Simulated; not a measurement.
Task: SnSe (rock salt, Fm-3m) is relaxed with the unnamed program at the PBE level (PAW). What lattice parameters of the conventional cell result?

Result: a = 6.057 Å.

Task: Is it a metal or does it have a gap at this level?

Result: No gap at this level.

A made-up cell: these elements were put on the sites of a structure type; the Crystallography Open Database files this formula in space group No. 225, but the cells were not matched. It is not the phase usual at ambient conditions (space group No. 62). The PBE relaxation kept the symmetry of its start; its stability against distortions is not shown here. Scalar-relativistic: spin–orbit coupling is off unless named, which matters more the heavier the elements.

Potentials: the later of the program's two PAW sets.
